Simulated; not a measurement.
**Property card for two-dimensional Sn**

Sn:
```yaml
crystal:
  lattice:
    - [3.15879, 0.00000, 0.00000]
    - [-1.57940, 2.73559, 0.00000]
    - [0.00000, 0.00000, 26.00000]
  atoms:
    - { symbol: Sn, position: [0.00000, 0.00000, 0.50000] }
```
Free-standing layer in the xy plane with vacuum along z and no interaction between images.

Method: the unnamed program at the PBE level (PAW). Lattice and atoms are relaxed at this level; other levels are named.

**Structure**

```yaml
In-plane lattice: a = 3.159 Å
distance_between_the_outermost_nuclei: 0.00 Å
```

**Electronic structure**

```yaml
electronic_character: metallic
work_function: 4.27 eV
Gap with spin–orbit coupling: none
```

Space group P6/mmm (flat triangular-type). The layer was typed in or built on a layer type; whether it exists free-standing was not checked. It is flat by the symmetry kept. The PBE relaxation kept the symmetry of its start; its stability against distortions is not shown here. Scalar-relativistic: spin–orbit coupling is off unless named, which matters more the heavier the elements.

Potentials: the later of the program's two PAW sets.
